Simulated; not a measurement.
## Sn₂Ru: strain energy, fitted

Sn₂Ru, I4/mcm, a = 6.356 Å, c = 5.712 Å. The structure is a COD entry; whether it is the stable form wasn't checked. The program: PBEsol, PAW, 420 eV, Γ-centred 6×6×6 mesh on 12 atoms, Gaussian smearing 0.10 eV; no spin polarisation. Series: shear of c along a, cell held, atoms relaxed; x is the strain in per cent (engineering shear). y is the free energy over the unstrained cell, V0 = 19.226 Å³/atom. Symmetry makes y even in x.

```
x (%) y (meV/atom)
  0.0          0.00
  1.5          0.87
  3.0          3.50
  4.5          7.92
  6.0             ?
```

Task: Fit y = c2 x² + c4 x⁴ to the other rows, turn c2 into a modulus, and predict the missing energy.

Result: Least squares on the rows shown. y = 0.3870 x² + 0.0002048 x⁴. In eV per unit strain² c2 is 3.870; this is the shear stiffness (E = ½ C V0 γ²): 2 × 3.870 × 160.2 / (19.226) = 64 GPa. At x = 6.0 the fit asked for gives 14.20 meV/atom. The run gave 14.12 meV/atom, so the fit is 0.08 meV/atom too high, a small miss on the scale of the series. The form still works here, 33 % of the fitted range beyond its end.

Wall time of the runs with 12 atoms in the input, where recorded: PBEsol single point, 42 s on one thread of Arm Neoverse V2; PBEsol relaxation (4 runs), 6.8 to 6.9 min each on one thread of Arm Neoverse V1. The times give a sense of scale, and aren't a controlled comparison. The hosts were shared, so the times are rough. The program was a development build.
